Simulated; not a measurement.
MoSe$_{2}$:
Space group R3m, hexagonal axes (No. 160); a = b = 3.321 Å, c = 22.972 Å, α = β = 90.00°, γ = 120.00°

```
atom  site  symmetry       x       y       z
----  ----  --------  ------  ------  ------
Mo      3a        3m  0.0000  0.0000  0.3332
Se      3a        3m  0.0000  0.0000  0.5939
Se      3a        3m  0.0000  0.0000  0.7392
```
(The calculation used a cell of 3 atoms; values per cell refer to that cell.)

Relaxed at zero pressure with DFT-PBE with PAW potentials.

Question: The volume is raised by 6 % and shape and atoms relax at that volume. What pressure results, and how do the axes share the change?

Answer: -0.1 GPa; a 0.0 %, b 0.0 %, c 6.0 %; the energy rises by 0 meV/atom.

Question: Give the new structure.

Answer: 
Space group R3m, hexagonal axes (No. 160); a = 3.3212 Å, b = 3.3212 Å, c = 24.3424 Å, α = 90.00°, β = 90.00°, γ = 120.00°

| atom | site | symmetry | x | y | z |
|---|---|---|---|---|---|
| Mo | 3a | 3m | 0.0000 | 0.0000 | 0.3332 |
| Se | 3a | 3m | 0.0000 | 0.0000 | 0.5980 |
| Se | 3a | 3m | 0.0000 | 0.0000 | 0.7351 |

The phase is kept; no other phase was compared at this pressure.

The first step of the workflow began from a Materials Project structure, measured or hypothetical; the Crystallography Open Database copy checked does not list it. It is not the phase usual at ambient conditions (space group No. 194). The cell was relaxed with PBE under the symmetry of its start; its stability against distortions is not shown here. The run is not spin-polarised. A crystal of weakly bound layers computed without a dispersion correction: the cell and the soft elastic constants depend strongly on that.

Potentials: the later of the program's two PAW sets.
